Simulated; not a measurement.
How far is this Ti2B from the hull?

The calculation used DFT PBE, scalar-relativistic, plane waves, PAW. Settings: cutoff 420 eV, Γ-centred meshes spaced at most about 0.3 Å⁻¹, and about 0.25 Å⁻¹ or finer for metals (2π included), Gaussian smearing. No spin polarisation.

The zero of energy is the elements' standard structures at the same level; no fitted shifts are applied.

Temperature and zero-point effects are left out.

The competitors are the elements and 5 reference phases of this chemical system (from databases or known types: Ti2B, Ti3B, Ti3B4, TiB, TiB2), relaxed at the same level; other known phases may be missing.

The candidate was reached from: random cell.

```cif
data_structure
_symmetry_space_group_name_H-M 'P 1'
_symmetry_Int_Tables_number 1
_cell_length_a 5.5750
_cell_length_b 5.5750
_cell_length_c 3.1552
_cell_angle_alpha 90.000
_cell_angle_beta 90.000
_cell_angle_gamma 120.000
_cell_volume 84.93
loop_
_atom_site_label
_atom_site_type_symbol
_atom_site_fract_x
_atom_site_fract_y
_atom_site_fract_z
_atom_site_occupancy
Ti1 Ti 0.50000 0.00000 0.00000 1
Ti2 Ti 0.00000 0.50000 0.00000 1
Ti3 Ti 0.50000 0.50000 0.00000 1
Ti4 Ti 0.00000 0.00000 0.50000 1
B1 B 0.33333 0.66667 0.50000 1
B2 B 0.66667 0.33333 0.50000 1
```

The lowest competing mixture at this composition:

| phase | space group | source | share of atoms | ΔE_f (eV/atom) |
| --- | --- | --- | --- | --- |
| Ti | - | element | 0.3333 | -0.0055 |
| TiB | Pnma (No. 62) | Materials Project | 0.6667 | -0.842 |

The lowest database cell of Ti (-0.0055) lies slightly below the reference, hence the non-zero entry.

Problem. What are the hull's energy here, the candidate's formation energy and its margin?

Solution. The hull lies at -0.563 eV/atom, the weighted sum of the last column. The candidate has -0.186 eV/atom, which is 0.38 eV/atom above it. The candidate matches no cell in the subsets of the Crystallography Open Database and the Materials Project at hand. A phase this far over the hull is unlikely to be made.
